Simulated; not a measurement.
**Pa, all-electron reference calculation**

Cell: elemental Pa built from the bcc lattice (two-atom cell) and then distorted, one atom being moved towards a neighbour.

r2SCAN on all-electron PAW with datasets made for this cell: scalar relativity, no spin–orbit coupling, point nucleus. 2×2×2 (half-step shift) k-points (coarse, not zone-converged), Fermi–Dirac occupations at kT = 0.15 eV. For a metal, stress, forces and moments on so few k-points can be far from the converged ones. Spin-restricted. With Pa in the cell, a run with spin could end lower. Open f shells can end in other states. Labels count atoms in the order given.

```xyz
2
Lattice="3.8777 0.1037 0.0033 0.1037 3.7926 0.1352 0.0033 0.1352 3.7518" Properties=species:S:1:pos:R:3 pbc="T T T"
Pa    2.0421    1.3656    1.8713
Pa    4.0513    3.6429    3.6435
```

Forces (eV/Å): Pa1 (0.155, -0.402, 0.408); Pa2 (-0.155, 0.402, -0.408).

Stress tensor (GPa, compression positive):
```
-2.99 -0.34  1.53
-0.34  0.85  0.24
 1.53  0.24  3.25
```

```json
{
  "Pressure": "0.37 GPa",
  "Largest force": "0.593 eV/Å"
}
```

Task: Repeat with LDA (PW92) by all-electron full-potential LAPW, scalar-relativistic, point nucleus.

Result: Relative to r2SCAN, the pressure drops by 5.78 GPa to -5.41 GPa, and the forces move by 0.035 eV/Å (r.m.s. over the atoms).

```
atom  Fx (eV/Å)  Fy (eV/Å)  Fz (eV/Å)
 Pa1      0.155     -0.368      0.398
 Pa2     -0.155      0.368     -0.398
```
